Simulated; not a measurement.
GaNi₃C:
```xyz
5
Lattice="3.7334 0.0000 0.0000 0.0000 3.7334 0.0000 0.0000 0.0000 3.7334" Properties=species:S:1:pos:R:3 pbc="T T T"
Ga     0.0000     0.0000     0.0000
C      1.8667     1.8667     1.8667
Ni     0.0000     1.8667     1.8667
Ni     1.8667     1.8667     0.0000
Ni     1.8667     0.0000     1.8667
```

Relaxed with PBEsol. Special points in fractions of this cell's reciprocal vectors: Γ (0.000, 0.000, 0.000); X (0.000, 0.500, 0.000); M (0.500, 0.500, 0.000); R (0.500, 0.500, 0.500).

Q: List the band energies nearest the Fermi level at these points for PBEsol with spin–orbit coupling (plane waves, PAW).

A: In eV from the Fermi level; about four levels below and three above (degenerate sets whole), none deeper than 8.9 eV; points with the same levels are listed once.

```json
[
 {"k": "Γ", "below": "-0.94 -0.94 -0.94 -0.94 -0.71 -0.71", "above": "1.81 1.81 2.81 2.81"},
 {"k": "X", "below": "-0.06 -0.06 -0.01 -0.01", "above": "1.78 1.78 2.79 2.79"},
 {"k": "M", "below": "-0.50 -0.50 -0.40 -0.40", "above": "1.17 1.17 4.64 4.64"},
 {"k": "R", "below": "-0.91 -0.91 -0.91 -0.91", "above": "0.82 0.82 1.15 1.15 1.15 1.15"}
]
```

Space group Pm-3m (anti-perovskite). The cell is a constructed one: a structure type filled with these elements; the Crystallography Open Database copy checked does not list it. Whether it is the stable phase at ambient conditions was not checked. The cell was relaxed with PBEsol under the symmetry of its start; whether a distortion lowers the energy is not shown. The workflow began spin-polarised and lost its moments.

Potentials: the earlier of the program's two PAW sets. The files were generated under PBE; for other functionals the program regenerates the frozen cores, and for LDA and PBEsol the local potential too.
